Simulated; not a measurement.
input.yaml

```yaml
crystal:
  lattice:
    - [4.1441304509, 0.0, 0.0]
    - [0.0, 4.1441304509, 0.0]
    - [0.0, 0.0, 4.1441304509]
  atoms:
    - { symbol: Al, position: [0.5, 0.5, 0.0] }
    - { symbol: Al, position: [0.0, 0.5, 0.5] }
    - { symbol: Al, position: [0.5, 0.0, 0.5] }
    - { symbol: Ga, position: [0.0, 0.0, 0.0] }
basis:
  ecutwfc: 420
kpoints:
  mp_grid: { grid: [10, 10, 10] }
hamiltonian:
  xc: pbesol
scf:
  occupations: { method: gaussian, width: 0.1 }
output:
  forces: true
  stress: true
  eigenvalues: true
```

It can be run as
```bash
dft run input.yaml --threads 1 --pin off --backend cpu --events-out ev --progress --plain --runs-dir out  # memory cap (--max-ram) not shown
```

Level of theory: DFT PBEsol, scalar-relativistic, plane waves, PAW.

Part of what the program printed, abridged (final results; tables in files aren't shown):

```
SCF 1 converged in 7 iterations: F = -5316.668943 eV  dr2 = 3.62e-8
SCF converged after 7 iterations
Free energy (F): -5316.668943 eV
Harris-Foulkes:  -5316.668943 eV  (|F-HF|=6.74e-8)
Internal energy: -5316.659693 eV  (E = F + TS)
E sigma→0 (E₀):  -5316.664318 eV
Entropy (-TS):   -0.009249 eV (-2.312 meV/atom)
Fermi energy:    7.995027 eV
--- Per-component energies (eV) ---
  E_band       = -24.621783
  E_kinetic    = 180.103004
  E_local      = -2299.191954  (includes V_loc(G=0)·N_el)
  E_nonlocal   = 454.911120
  E_hartree    = 1100.552043
  E_xc         = -185.604678
  E_vxc        = -144.000791  (∫ρ·V_xc dr)
  E_paw        = -3310.719557  (= ΣΔE_a)
  E_vpaw       = -417.559663  (= ΣTr[D̂ρ^β])
  E_aug_tail   = -0.000124  (compensation charges beyond the density's cutoff)
  E_ewald      = -1257.629941
  E_core_change = 0.920395  (= ΣΔE_core)
  E_smearing   = -0.009249  (= −TS)
--- Forces (eV/Å), atoms counted from 1 ---
  atom   1  Al     0.00000000     0.00000000     0.00000000
  atom   2  Al     0.00000000     0.00000000     0.00000000
  atom   3  Al     0.00000000     0.00000000     0.00000000
  atom   4  Ga     0.00000000     0.00000000     0.00000000
--- Stress (GPa, compression-positive) ---
       -4.953684       0.000000       0.000000
        0.000000      -4.953684       0.000000
        0.000000       0.000000      -4.953684
  P = ⅓ Tr σ = -4.9537 GPa (-49.537 kbar)
--- Band table (eV; the first three rows and the last of 56) ---
  k-point 0: bands = ["-6.8370", "-6.8370", "-6.8192", "-6.8192", "-6.8192", "-2.9322", "5.1962", "5.1962", "5.1962", "5.3864", "6.7051", "6.7051", "13.0692", "13.0692", "13.0692"]
  k-point 1: bands = ["-6.8367", "-6.8349", "-6.8201", "-6.8201", "-6.8191", "-2.8458", "3.9666", "5.2810", "5.2810", "5.8391", "6.7870", "7.7169", "11.9012", "11.9012", "12.3360"]
  k-point 2: bands = ["-6.8360", "-6.8294", "-6.8224", "-6.8224", "-6.8189", "-2.5869", "2.5823", "5.5349", "5.5349", "6.1356", "7.0322", "9.5010", "10.5300", "10.5300", "11.1264"]
  k-point 55: bands = ["-6.8424", "-6.8424", "-6.8424", "-6.7994", "-6.7994", "2.3229", "3.6430", "3.6430", "3.6430", "3.6725", "3.9021", "3.9021", "3.9021", "18.3402", "18.3402"]
```

The calculation finished and met its thresholds.

Time and hardware: the PBEsol single point behind this (4 atoms in its input) needed 4.2 s on one thread (processor not recorded). The program was a development build.
